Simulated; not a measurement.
```yaml
crystal:
  lattice:
    - [0.00000, 3.52090, 3.52090]
    - [3.52090, 0.00000, 3.52090]
    - [3.52090, 3.52090, 0.00000]
  atoms:
    - { symbol: Y, position: [0.50000, 0.50000, 0.50000] }
    - { symbol: Y, position: [0.75000, 0.75000, 0.75000] }
```

Problem. Give the reciprocal lattice vectors (with 2π) and the volume of the Brillouin zone.

Solution. rows in 1/Å:
```
-0.8923   0.8923   0.8923
 0.8923  -0.8923   0.8923
 0.8923   0.8923  -0.8923
```

Zone volume 2.841 Å⁻³.

Problem. How many irreducible k-points remain of a Γ-centred 6×6×6 mesh, with time reversal?

Solution. 16 of 216.

Cell and atoms are relaxed ones (PBE, not spin-polarised, no dispersion term). These elements were put into this structure type; it need not be a real phase. Worked out with spglib and pymatgen to 0.01 Å.
